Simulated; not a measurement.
Values for one crystal, relaxed and computed with PBEsol (plane waves, PAW); other levels are named.

| Property | Result |
|---|---|
| Volume per atom | 8.75 Å³ |
| Band gap | 0.73 eV (indirect) |
| Pressure derivative B′ | 4.5 |
| Poisson's ratio | 0.35 |
| Zone-centre stability | no imaginary mode at Γ |
| Highest zone-centre frequency (without LO–TO term) | 431 cm⁻¹ |
| Young's modulus | 205 GPa |

Problem. Which of these materials gives this?
A. MgO, CsCl type
B. BaTiO3, cubic perovskite
C. NiO, nearly rock salt
D. SiO2, Pbcn (Si on 4c, O on 8d)

Solution. C, NiO, nearly rock salt

Space group R-3m (nearly rock salt). The cell lies within 0.08 Å of space group Fm-3m (rock salt), so the lower symmetry may be a remainder of the relaxation or due to the spin order. Symmetry was held in the PBEsol relaxation, as lowered by the spin order. The final state is antiferromagnetic, chosen from 3 collinear starts compared on coarse meshes (ties went to the first, and starts can fall back to one state), not a proven ground state. Textbook magnetic order: antiferromagnetic. No Hubbard U is applied. Point labels and valley counts follow the cell and symmetry of the run, lower than the named group.

Potentials: the earlier of the program's two PAW sets. The files were generated under PBE; for other functionals the program regenerates the frozen cores, and for LDA and PBEsol the local potential too.
